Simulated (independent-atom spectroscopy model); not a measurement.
Calculated thin-foil intensities (RBEB ionisation, xraylib yields and rates) for an ideal detector. Only a fixed set of main lines is modelled (Kα, Kβ; from Sc Lℓ, Lη, Lα, Lβ1-4,6,15, Lγ1-3; from Gd Mα and Mβ, which are rough), and Siegbahn partners within 80 eV are merged at their weighted mean. Lines under 0.5 % are left out. Conditions: 100 keV beam, spectrum up to 10 keV.

Question: Which composition gives this spectrum?

```tsv
energy (keV)	relative intensity
2.307	100.0
2.422	87.4
2.464	6.2
2.525	44.5
5.177	0.97
5.843	23.6
6.438	1.5
6.457	10.4
6.571	2.2
6.844	3.9
7.484	1.8
7.784	0.91
9.419	2.4
```

In this model the signal per atom, relative to the largest, is 0.572 for the peak at 2.307, 1.00 for the peak at 2.422, 0.540 for the peak at 5.843.

A. Eu₂Bi₂S₅
B. Eu₂Bi₃S₅
C. Eu₂BiS₄
D. EuBi₂S₄

Answer: D. Assignments: 2.307 S Kα1,2, 2.422 Bi Mα1,2, 2.464 S Kβ1,3, 2.525 Bi Mβ, 5.177 Eu Lℓ, 5.843 Eu Lα1,2, 6.438 Eu Lβ4, 6.457 Eu Lβ1, 6.571 Eu Lβ3, 6.844 Eu Lβ2,15, 7.484 Eu Lγ1, 7.784 Eu Lγ2,3, 9.419 Bi Lℓ. Intensity over signal per atom gives S 100.0/0.572 ≈ 170, Bi 87.4/1.00 ≈ 87, Eu 23.6/0.540 ≈ 44, in the ratio 4 : 2 : 1.
